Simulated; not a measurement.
MgAu₄Se₄Cl₄O₁₂: a run for the field gradients

```yaml
crystal:
  lattice:
    - [4.9136702837, 0.0, 0.0]
    - [-0.065923683, 10.2422785805, 0.0]
    - [-0.7096709027, -2.2367957286, 10.9757591142]
  atoms:
    - { symbol: Xx, position: [0.47027112, 0.73888537, 0.83934675] }
    - { symbol: Se, position: [0.24824297, 0.14625356, 0.27892494] }
    - { symbol: Se, position: [0.82705581, 0.24435071, 0.90197074] }
    - { symbol: Se, position: [0.15406048, 0.70224903, 0.10221233] }
    - { symbol: Se, position: [0.90114234, 0.85988889, 0.70467229] }
    - { symbol: Au, position: [0.99418188, 0.41066348, 0.17587896] }
    - { symbol: Au, position: [0.00763699, 0.97591788, 0.00615274] }
    - { symbol: Au, position: [0.92482216, 0.56667599, 0.82355115] }
    - { symbol: Au, position: [0.97633515, 0.02779202, 0.49961823] }
    - { symbol: Cl, position: [0.555291, 0.54085972, 0.6834736] }
    - { symbol: Cl, position: [0.31549788, 0.51696197, 0.32171271] }
    - { symbol: Cl, position: [0.71666837, 0.83452984, 0.43059559] }
    - { symbol: Cl, position: [0.23662486, 0.22039252, 0.55905569] }
    - { symbol: O, position: [0.30603815, 0.04469627, 0.13858763] }
    - { symbol: O, position: [0.25867144, 0.6543151, 0.95139555] }
    - { symbol: O, position: [0.973035, 0.24432683, 0.24737693] }
    - { symbol: O, position: [0.89715889, 0.81226705, 0.07711015] }
    - { symbol: O, position: [0.92017744, 0.57551804, 0.1032886] }
    - { symbol: O, position: [0.09590125, 0.13766598, 0.94081339] }
    - { symbol: O, position: [0.71118731, 0.31585059, 0.0460103] }
    - { symbol: O, position: [0.23242937, 0.84054388, 0.74381371] }
    - { symbol: O, position: [0.04182182, 0.02645756, 0.32405089] }
    - { symbol: O, position: [0.05323814, 0.35165606, 0.86852082] }
    - { symbol: O, position: [0.75424331, 0.89543016, 0.8538231] }
    - { symbol: O, position: [0.90048885, 0.0221015, 0.67566219] }
kpoints:
  mp_grid: { grid: [6, 3, 3] }
scf:
  occupations: { method: fermi_dirac, width: 0.05 }
  max_iter: 75
hamiltonian:
  xc: pbe
  pseudopotentials: { kind: paw }
output:
  forces: true
  stress: true
  populations: true
  efg:
    quadrupole_moments_barn: { Mg: 0.1994, Au: 0.547, Cl: -0.08112, O: -0.02558 }
    contact_densities: true
```

```sh
dft run input.yaml --threads 2 --pin off --max-ram 5120MiB --backend cpu --events-out ev --progress --plain --runs-dir out
```

Problem. Does this calculation finish, and if not, why?

Solution. The input was rejected before any iteration. The input holds an unknown element. The program says:

```
Error: YAML parse error: error: line 7 column 17: `Xx` is not an element symbol (H … Og, case-exact)
 --> <input>:7:17
  |
5 |     - [-0.7096709027, -2.2367957286, 10.9757591142]
6 |   atoms:
7 |     - { symbol: Xx, position: [0.47027112, 0.73888537, 0.83934675] }
  |                 ^ `Xx` is not an element symbol (H … Og, case-exact)
8 |     - { symbol: Se, position: [0.24824297, 0.14625356, 0.27892494] }
9 |     - { symbol: Se, position: [0.82705581, 0.24435071, 0.90197074] }
  |
```

Against a sound input the change was `crystal.atoms[0].symbol`: Mg → Xx; `scf.max_iter`: not typed → 75.

With the sound settings the run converges and gives V_zz (10²¹ V/m²) Mg 1.56 (η 0.81), Se2 -29.5 (η 0.18), Se3 -32.5 (η 0.29), Se4 -30.2 (η 0.23), Se5 -30.9 (η 0.42), Au6 13.09 (η 0.36), among others; a site carries the number of its first atom in the input. The largest force is 0.3 eV/Å, so the atoms aren't at the calculated equilibrium and relaxing them would move these values. Spin–orbit coupling is left out, which by the program's warning shifts gradients at and beside heavy atoms such as Au by some per cent, and by up to a factor of two.
